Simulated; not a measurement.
TiSi (CsCl type, Pm-3m) under volume change, PBEsol in a plane-wave PAW code, scaled uniformly.

```json
[
 {"V (Å³/atom)": "13.275", "E − E(relaxed) (meV/atom)": "59.8", "P (GPa)": "15.79"},
 {"V (Å³/atom)": "13.712", "E − E(relaxed) (meV/atom)": "25.1", "P (GPa)": "9.71"},
 {"V (Å³/atom)": "14.150", "E − E(relaxed) (meV/atom)": "5.9", "P (GPa)": "4.46"},
 {"V (Å³/atom)": "14.588", "E − E(relaxed) (meV/atom)": "0.0", "P (GPa)": "0.00"},
 {"V (Å³/atom)": "15.025", "E − E(relaxed) (meV/atom)": "5.2", "P (GPa)": "-3.73"},
 {"V (Å³/atom)": "15.463", "E − E(relaxed) (meV/atom)": "20.0", "P (GPa)": "-6.98"},
 {"V (Å³/atom)": "15.900", "E − E(relaxed) (meV/atom)": "43.0", "P (GPa)": "-9.83"}
]
```

What does a third-order Birch–Murnaghan fit give for V₀, B₀ and B′?

V₀ = 14.59 Å³/atom, B₀ = 137 GPa, B′ = 4.2.

The cell is a constructed one: a structure type filled with these elements; neither database checked (COD, Materials Project) lists it. COD files the formula under space group No. 25. Its standing as an ambient phase is unchecked. The cell was relaxed with PBEsol under the symmetry of its start. At this level the phase is mechanically unstable. No spin polarisation was allowed.

Potentials: the earlier of the program's two PAW sets. The files were generated under PBE; for other functionals the program regenerates the frozen cores, and for LDA and PBEsol the local potential too.
